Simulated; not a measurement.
Given:

LaH3O3:
```xyz
14
Lattice="6.3900 0.0000 0.0000 -3.1950 5.5339 0.0000 0.0000 0.0000 3.7477" Properties=species:S:1:pos:R:3 pbc="T T T"
La     0.0000     3.6892     2.8107
La     3.1950     1.8446     0.9369
H      1.3490     0.7247     2.8107
H      1.8460     4.8091     0.9369
H      3.1481     4.0033     2.8107
H      0.0468     1.5306     0.9369
H      5.0878     0.8059     2.8107
H     -1.8929     4.7280     0.9369
O      1.4905     1.6920     2.8107
O      1.7044     3.8419     0.9369
O      3.9150     3.3970     2.8107
O     -0.7200     2.1368     0.9369
O      4.1794     0.4449     2.8107
O     -0.9844     5.0890     0.9369
```

This is the LDA-relaxed structure.

Q: All from plane-wave PAW LDA, unless another level is named. Predict the electronic dielectric constant ε∞ (DFPT).

A: 3.48 (xx = yy), 3.76 (zz).

Q: Next, the Born charges (a third of the trace)?

A: La +3.92, H +0.43, O -1.74 e.

Space group P6_3/m. The first step of the workflow began from a Materials Project structure, measured or hypothetical; the Crystallography Open Database copy checked does not list it. Its standing as an ambient phase is unchecked. The cell was relaxed with LDA under the symmetry of its start. At this level the phase is dynamically unstable (imaginary phonons). Spin–orbit coupling is left out wherever it is not named.

Potentials: the later of the program's two PAW sets.
